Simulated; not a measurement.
A run. Input:

Input:
```yaml
crystal:
  lattice:
    - [-1.96045, 1.96045, 13.88]
    - [1.96045, -1.96045, 13.88]
    - [1.96045, 1.96045, -13.88]
  atoms:
    - { symbol: Si, position: [0.904539, 0.904539, 0.0] }
    - { symbol: Si, position: [0.452269, 0.952269, 0.5] }
    - { symbol: Si, position: [0.5, 0.5, 0.0] }
    - { symbol: Si, position: [0.047731, 0.547731, 0.5] }
    - { symbol: Si, position: [0.095461, 0.095461, 0.0] }
    - { symbol: Ge, position: [0.645533, 0.145533, 0.5] }
    - { symbol: Ge, position: [0.697767, 0.697767, 0.0] }
    - { symbol: Ge, position: [0.25, 0.75, 0.5] }
    - { symbol: Ge, position: [0.302233, 0.302233, 0.0] }
    - { symbol: Ge, position: [0.854467, 0.354467, 0.5] }
kpoints:
  mp_grid: { grid: [9, 9, 9] }
hamiltonian:
  xc: r2scan
  pseudopotentials: { kind: paw }
scf:
  occupations: { method: gaussian, width: 0.05 }
relax:
  f_tol: 0.02
  max_steps: 150
  cell: {}
output: { eigenvalues: true }
```

Output (shortened):

```
basis.fft_grid_basis auto: the FFT boxes are laid along the combinations [[1, 0, 1], [0, 1, 1], [0, 0, 1]] of the cell's own vectors, 3.921, 3.921 and 14.154 Å …
Pseudopotential: Si, paw, valence charge 4
Pseudopotential: Ge, paw, valence charge 14
Functional definition: r2SCAN
Crystal: 10 atoms, lattice volume = 213.384 Å³
Basis set: ecut = 500 eV, 5371 PW (Γ), FFT grids on a1+a3, a2+a3, a3, exchange–correlation on 120×120×432 points (64 copies of the dense FFT grid, shifted against one another)
Bands: 55, of which v1, the nominal top of the filled ones, is band 45 counted from 1 (44 counted from 0)
Symmetry: 8 space group operations
Space group: I-4m2 (ITA 119), of the structure as read, at distance tolerance 6.0e-5 Å
k-points: 75 of 729 (time reversal used)
SCF iter   1: F=—  HF=-24709.725483 eV  |F-HF|=—  |Δ(HF+E_count)|=         —  Δρ=5.59e-3  dr2=2.56e-1  dr2_τ=4.00e-2  ethr=1.77e-3  ⟨swp⟩=6.8  Hψ=16538  notcnv=0  defer=7
preconditioner: auto → Resta (q_TF=auto, 2.363 Å⁻¹)
SCF iter   2: F=—  HF=-24709.757902 eV  |F-HF|=—  |Δ(HF+E_count)|=   3.24e-2  Δρ=1.97e-3  dr2=7.18e-3  dr2_τ=1.89e-4  ethr=2.84e-4  ⟨swp⟩=3.0  Hψ=8852  notcnv=0  defer=301
SCF iter   3: F=—  HF=-24709.756833 eV  |F-HF|=—  |Δ(HF+E_count)|=   1.07e-3  Δρ=1.35e-3  dr2=2.47e-3  dr2_τ=1.92e-5  ethr=7.98e-6  ⟨swp⟩=2.0  Hψ=6516  notcnv=0  defer=301
SCF iter   4: F=—  HF=-24709.756571 eV  |F-HF|=—  |Δ(HF+E_count)|=   2.62e-4  Δρ=1.74e-4  dr2=1.44e-4  dr2_τ=1.57e-6  ethr=2.75e-6  ⟨swp⟩=2.0  Hψ=4834  notcnv=0  defer=301
SCF iter   5: F=—  HF=-24709.756543 eV  |F-HF|=—  |Δ(HF+E_count)|=   2.79e-5  Δρ=4.71e-5  dr2=4.12e-6  dr2_τ=6.06e-8  ethr=1.61e-7  ⟨swp⟩=2.0  Hψ=7165  notcnv=0  defer=301
SCF iter   6: F=—  HF=-24709.756561 eV  |F-HF|=—  |Δ(HF+E_count)|=   1.80e-5  Δρ=1.48e-5  dr2=8.20e-7  dr2_τ=5.12e-9  ethr=4.58e-9  ⟨swp⟩=2.0  Hψ=7230  notcnv=0  defer=301
SCF iter   7: F=-24709.756561 eV  HF=-24709.756561 eV  |F-HF|=4.02e-8  |Δ(HF+E_count)|=   2.57e-7  Δρ=3.86e-6  dr2=2.76e-8  dr2_τ=3.87e-10  ethr=1.11e-10  ⟨swp⟩=9.9  Hψ=19091  notcnv=0
SCF 1 converged in 7 iterations: F = -24709.756561 eV  dr2 = 2.76e-8
relax step   1: F+E_penalty+E_count = -24709.75656108 eV  Δ(F+E_penalty+E_count) = +0.000e0 eV  max|allowed force component| = 1.475e-1 eV/Å  Δτ_max = 0.0000 Å  P = +0.286 GPa  Ω = 213.384 Å³  (7 SCF iters, dr2 threshold 1.00e-7 eV, accepted)
Crystal: 10 atoms, lattice volume = 213.844 Å³
iter 1 solved again at ethr=6.43e-6 eV; its pass at ethr=3.10e-3 eV (dr2=5.79e-3 eV) is discarded
SCF iter   1: F=—  HF=-24709.747910 eV  |F-HF|=—  |Δ(HF+E_count)|=         —  Δρ=2.25e-3  dr2=6.12e-3  dr2_τ=8.43e-3  ethr=6.43e-6  ⟨swp⟩=2.1  Hψ=17569  notcnv=0
preconditioner: auto → Resta (q_TF=auto, 2.362 Å⁻¹)
SCF iter   2: F=—  HF=-24709.762216 eV  |F-HF|=—  |Δ(HF+E_count)|=   1.43e-2  Δρ=1.37e-3  dr2=2.07e-3  dr2_τ=1.11e-5  ethr=6.43e-6  ⟨swp⟩=2.0  Hψ=5625  notcnv=0
SCF iter   3: F=—  HF=-24709.762689 eV  |F-HF|=—  |Δ(HF+E_count)|=   4.73e-4  Δρ=2.12e-4  dr2=1.45e-4  dr2_τ=1.68e-6  ethr=2.30e-6  ⟨swp⟩=1.4  Hψ=4173  notcnv=0
SCF iter   4: F=—  HF=-24709.762715 eV  |F-HF|=—  |Δ(HF+E_count)|=   2.58e-5  Δρ=8.12e-5  dr2=1.33e-5  dr2_τ=1.26e-7  ethr=1.61e-7  ⟨swp⟩=2.7  Hψ=5481  notcnv=0
SCF iter   5: F=—  HF=-24709.762715 eV  |F-HF|=—  |Δ(HF+E_count)|=   2.46e-7  Δρ=3.58e-5  dr2=3.13e-6  dr2_τ=1.61e-8  ethr=1.48e-8  ⟨swp⟩=2.8  Hψ=7544  notcnv=0
SCF iter   6: F=-24709.762715 eV  HF=-24709.762715 eV  |F-HF|=2.47e-7  |Δ(HF+E_count)|=   7.34e-7  Δρ=7.93e-6  dr2=1.55e-7  dr2_τ=1.50e-9  ethr=1.11e-9  ⟨swp⟩=6.8  Hψ=17823  notcnv=0
SCF 2 converged in 6 iterations: F = -24709.762715 eV  dr2 = 1.55e-7
relax step   2: F+E_penalty+E_count = -24709.76271524 eV  Δ(F+E_penalty+E_count) = -6.154e-3 eV  max|allowed force component| = 2.873e-2 eV/Å  Δτ_max = 0.0337 Å  P = +0.071 GPa  Ω = 213.844 Å³  energy of the carried Pulay correction = -8.748e-5 eV  (6 SCF …
Crystal: 10 atoms, lattice volume = 213.940 Å³
iter 1 solved again at ethr=3.14e-7 eV; its pass at ethr=3.10e-3 eV (dr2=2.83e-4 eV) is discarded
SCF iter   1: F=—  HF=-24709.762399 eV  |F-HF|=—  |Δ(HF+E_count)|=         —  Δρ=5.19e-4  dr2=2.94e-4  dr2_τ=5.16e-4  ethr=3.14e-7  ⟨swp⟩=2.8  Hψ=16921  notcnv=0
preconditioner: auto → Resta (q_TF=auto, 2.362 Å⁻¹)
SCF iter   2: F=—  HF=-24709.763261 eV  |F-HF|=—  |Δ(HF+E_count)|=   8.62e-4  Δρ=3.20e-4  dr2=1.08e-4  dr2_τ=5.94e-7  ethr=3.14e-7  ⟨swp⟩=2.0  Hψ=5625  notcnv=0
SCF iter   3: F=—  HF=-24709.763290 eV  |F-HF|=—  |Δ(HF+E_count)|=   2.91e-5  Δρ=4.47e-5  dr2=5.19e-6  dr2_τ=9.47e-8  ethr=1.20e-7  ⟨swp⟩=2.3  Hψ=5971  notcnv=0
SCF iter   4: F=—  HF=-24709.763300 eV  |F-HF|=—  |Δ(HF+E_count)|=   1.03e-5  Δρ=2.07e-5  dr2=7.26e-7  dr2_τ=8.47e-9  ethr=5.77e-9  ⟨swp⟩=2.0  Hψ=7378  notcnv=0
SCF iter   5: F=—  HF=-24709.763300 eV  |F-HF|=—  |Δ(HF+E_count)|=   1.05e-7  Δρ=1.16e-5  dr2=2.48e-7  dr2_τ=1.30e-9  ethr=8.06e-10  ⟨swp⟩=2.0  Hψ=6550  notcnv=0
SCF iter   6: F=-24709.763300 eV  HF=-24709.763300 eV  |F-HF|=2.15e-9  |Δ(HF+E_count)|=   4.72e-8  Δρ=1.50e-6  dr2=9.11e-9  dr2_τ=8.50e-11  ethr=5.73e-11  ⟨swp⟩=3.2  Hψ=15917  notcnv=0
SCF 3 converged in 6 iterations: F = -24709.763300 eV  dr2 = 9.11e-9
relax step   3: F+E_penalty+E_count = -24709.76330033 eV  Δ(F+E_penalty+E_count) = -5.851e-4 eV  max|allowed force component| = 4.384e-3 eV/Å  Δτ_max = 0.0071 Å  P = +0.038 GPa  Ω = 213.940 Å³  energy of the carried Pulay correction = -1.058e-4 eV  (6 SCF …
Crystal: 10 atoms, lattice volume = 213.940 Å³
iter 1 solved again at ethr=8.10e-7 eV; its pass at ethr=3.10e-3 eV (dr2=7.29e-4 eV) is discarded
SCF iter   1: F=—  HF=-24709.763374 eV  |F-HF|=—  |Δ(HF+E_count)|=         —  Δρ=2.71e-5  dr2=3.78e-8  dr2_τ=5.29e-9  ethr=8.10e-7  ⟨swp⟩=2.6  Hψ=25125  notcnv=0
preconditioner: auto → Resta (q_TF=auto, 2.362 Å⁻¹)
SCF iter   2: F=—  HF=-24709.763402 eV  |F-HF|=—  |Δ(HF+E_count)|=   2.81e-5  Δρ=1.39e-5  dr2=1.49e-8  dr2_τ=8.15e-8  ethr=4.20e-11  ⟨swp⟩=3.6  Hψ=10646  notcnv=0
SCF iter   3: F=—  HF=-24709.763404 eV  |F-HF|=—  |Δ(HF+E_count)|=   1.68e-6  Δρ=7.17e-6  dr2=3.75e-9  dr2_τ=2.21e-8  ethr=1.65e-11  ⟨swp⟩=2.0  Hψ=7461  notcnv=0
SCF iter   4: F=—  HF=-24709.763405 eV  |F-HF|=—  |Δ(HF+E_count)|=   5.84e-7  Δρ=1.68e-6  dr2=2.84e-10  dr2_τ=1.22e-9  ethr=4.17e-12  ⟨swp⟩=2.0  Hψ=5625  notcnv=0
SCF iter   5: F=-24709.763405 eV  HF=-24709.763405 eV  |F-HF|=6.18e-10  |Δ(HF+E_count)|=   3.35e-8  Δρ=2.55e-7  dr2=4.28e-11  dr2_τ=2.15e-11  ethr=1.00e-12  ⟨swp⟩=5.5  Hψ=14112  notcnv=0
SCF 4 converged in 5 iterations: F = -24709.763405 eV  dr2 = 4.28e-11
relax step   4: F+E_penalty+E_count = -24709.76340472 eV  Δ(F+E_penalty+E_count) = -1.044e-4 eV  max|allowed force component| = 4.407e-3 eV/Å  Δτ_max = 0.0000 Å  P = +0.038 GPa  Ω = 213.940 Å³  stress off target by 4.07e-2 GPa  SCF on the basis re-selected at …
basis re-selected at this cell: Δ(F+E_penalty+E_count) = -1.044e-4 eV, ΔP = +0.000 GPa vs the last step
the relaxation is at rest under the 8 symmetry operations that the run kept from its start: a minimum is not shown …
SCF converged after 5 iterations
Stability not checked: this state was not tested for a lower state beside it, because too few of the mixer's solves of this state at the end of the SCF gave a …
Free energy (F): -24709.763405 eV
Harris-Foulkes:  -24709.763405 eV  (|F-HF|=6.18e-10)
Internal energy: -24709.763405 eV  (E = F + TS)
E sigma→0 (E₀):  -24709.763405 eV
Fermi energy:    7.610149 eV
--- Per-component energies (eV) ---
  E_band       = -815.353289
  E_kinetic    = 757.143747
  E_local      = -20227.830838  (includes V_loc(G=0)·N_el)
  E_nonlocal   = 2225.440777
  E_hartree    = 9315.900979
  E_xc         = -603.198292
  E_vxc        = -588.480456  (∫ρ·V_xc dr)
  E_paw        = -12768.796007  (= ΣΔE_a)
  E_vpaw       = -1642.213023  (= ΣTr[D̂ρ^β])
  E_aug_tail   = 0.000099  (compensation charges beyond the density's cutoff)
  E_vtau       = 28.783881  (kinetic-family band-sum trace: ∫τ·v_τ [+ j·A + Jᵃ·Aᵃ] dr)
  E_ewald      = -3402.612877
  E_core_change = -5.810994  (= ΣΔE_core)
  E_smearing   =  0.000000  (= −TS)
  E_closure    =  0.000000  (closes the sum)
  Σ components = -24709.763405   (vs F -24709.763405, Δ=0.00e0)
  [band-id]    e_kinetic+e_local+e_nonlocal+2·e_hartree+e_vxc+e_vpaw+e_augmentation_tail+e_vtau = -815.353854   (vs E_band -815.353289, Δ=-5.65e-4)
--- Forces (eV/Å), atoms counted from 1 ---
  atom   1  Si     0.00000000     0.00000000    -0.00249796
  atom   2  Si     0.00000000     0.00000000     0.00238694
  atom   3  Si     0.00000000     0.00000000     0.00000000
  atom   4  Si     0.00000000     0.00000000    -0.00238694
  atom   5  Si     0.00000000     0.00000000     0.00249796
  atom   6  Ge     0.00000000     0.00000000    -0.00440740
  atom   7  Ge     0.00000000     0.00000000     0.00108488
  atom   8  Ge     0.00000000     0.00000000     0.00000000
  atom   9  Ge     0.00000000     0.00000000    -0.00108488
  atom  10  Ge     0.00000000     0.00000000     0.00440740
  max |Σ_I F_I| component: 1.63e-18 eV/Å
--- Stress (GPa, compression-positive) ---
        0.040691       0.000000       0.000000
        0.000000       0.040691       0.000000
        0.000000       0.000000       0.032454
  P = ⅓ Tr σ = 0.0379 GPa (0.379 kbar)
--- Band table (eV; the first three rows and the last of 75) ---
  k-point 0: bands = ["-17.8881", "-17.8881", "-17.8604", "-17.8604", "-17.8498", "-17.8373", "-17.7920", "-17.7762", "-17.7695", "-17.7342", "-17.6866", "-17.6772", "-17.6689", "-17.6689", "-17.6587", "-17.6167", "-17.6035", "-17.5977", "-17.5749", …
  k-point 1: bands = ["-17.8932", "-17.8931", "-17.8658", "-17.8628", "-17.8423", "-17.8226", "-17.7858", "-17.7682", "-17.7631", "-17.7358", "-17.6846", "-17.6763", "-17.6705", "-17.6681", "-17.6589", "-17.6174", "-17.6049", "-17.6040", "-17.5908", …
  k-point 2: bands = ["-17.8991", "-17.8983", "-17.8729", "-17.8624", "-17.8382", "-17.7939", "-17.7731", "-17.7509", "-17.7449", "-17.7378", "-17.6796", "-17.6781", "-17.6743", "-17.6649", "-17.6607", "-17.6257", "-17.6243", "-17.6099", "-17.6083", …
  k-point 74: bands = ["-17.8928", "-17.8886", "-17.8625", "-17.8625", "-17.8457", "-17.8300", "-17.7888", "-17.7736", "-17.7649", "-17.7350", "-17.6859", "-17.6764", "-17.6693", "-17.6689", "-17.6587", "-17.6173", "-17.6042", "-17.6008", "-17.5814", …
--- Relaxed structure (3 steps of the walk, 3 accepted, 1 SCFs on fresh bases) ---
  F+E_penalty+E_count = -24709.76340472 eV   max|allowed force component| = 4.407e-3 eV/Å   (the final SCF, on the basis selected at the relaxed cell)
  cell:  # Å, volume = 213.9404 Å³
    - [-1.9626379390281037, 1.9626379390281037, 13.885211066678954]
    - [1.9626379390281037, -1.9626379390281037, 13.885211066678954]
    - [1.9626379390281037, 1.9626379390281037, -13.885211066678954]
  atoms:
    - { symbol: Si, position: [0.9035793056783494, 0.9035793056783494, 0.0] }
    - { symbol: Si, position: [0.4516723420154644, 0.9516723420154645, 0.49999999999999994] }
    - { symbol: Si, position: [0.5, 0.5, 0.0] }
    - { symbol: Si, position: [0.04832765798453559, 0.5483276579845355, 0.5] }
    - { symbol: Si, position: [0.09642069432165062, 0.09642069432165062, 0.0] }
    - { symbol: Ge, position: [0.6462822910278601, 0.14628229102786003, 0.49999999999999994] }
    - { symbol: Ge, position: [0.6982457342569576, 0.6982457342569576, 0.0] }
    - { symbol: Ge, position: [0.24999999999999997, 0.75, 0.49999999999999994] }
    - { symbol: Ge, position: [0.3017542657430425, 0.3017542657430425, 0.0] }
    - { symbol: Ge, position: [0.8537177089721397, 0.3537177089721397, 0.5] }
```

Cost: roughly 6 core-minutes on shared cores.

The start of the workflow was typed in or built on a structure type; neither database checked (COD, Materials Project) lists it. Whether it is the stable phase at ambient conditions was not checked. The r²SCAN relaxation kept the symmetry of its start; whether a distortion lowers the energy is not shown. Scalar-relativistic: spin–orbit coupling is off unless named, which matters more the heavier the elements.

Potentials: the later of the program's two PAW sets.

The program is a plane-wave DFT code.
